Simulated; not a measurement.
**Computed properties of Ta₂SiB₂**

Ta2SiB2:
Space group P-6m2 (No. 187); a = b = 3.134 Å, c = 6.915 Å, α = β = 90.00°, γ = 120.00°

```csv
atom,site,symmetry,x,y,z
Ta,2h,3m.,0.3333,0.6667,0.2730
Si,1a,-6m2,0.0000,0.0000,0.0000
B,1b,-6m2,0.0000,0.0000,0.5000
B,1f,-6m2,0.6667,0.3333,0.5000
```

Space group P-6m2 (No. 187); conventional cell a = b = 3.1343 Å, c = 6.9154 Å, α = β = 90.00°, γ = 120.00°.

Method: the unnamed program at the PBEsol level (PAW). Geometry: relaxed at this level of theory. Other levels are named where they apply.

**Cell and energy**

- Volume per atom = 11.77 Å³
- Density = 11.62 g/cm³
- Formation energy from the elements (no fitted shifts) = -0.67 eV/atom

**Electronic structure**

* **Electronic character**: metallic (no gap)
* **Density of states at the Fermi level**: 0.32 states/eV per atom (mean over ±0.08 eV)
* **Gap with spin–orbit coupling**: none (metallic)

**Mechanics**

* **Bulk modulus (Birch–Murnaghan fit)**: 250 GPa
* **Pressure derivative B′**: 4.2

**Phonons**

* **Highest zone-centre frequency**: 764 cm⁻¹
* **Zone-centre stability**: no imaginary mode at Γ

The start of the workflow was typed in or built on a structure type; neither database checked (COD, Materials Project) lists it. Its standing as an ambient phase is unchecked. The cell was relaxed with PBEsol under the symmetry of its start. The run is not spin-polarised. As this level gives no gap, phonon frequencies hold no LO–TO term and depend on the k-mesh and smearing (Fermi–Dirac, 0.1 eV here). The references are the lowest solids computed at this level, not always the standard phases. Scalar-relativistic: spin–orbit coupling is off unless named, which matters more the heavier the elements.

Potentials: the earlier of the program's two PAW sets. The files were generated under PBE; for other functionals the program regenerates the frozen cores, and for LDA and PBEsol the local potential too.
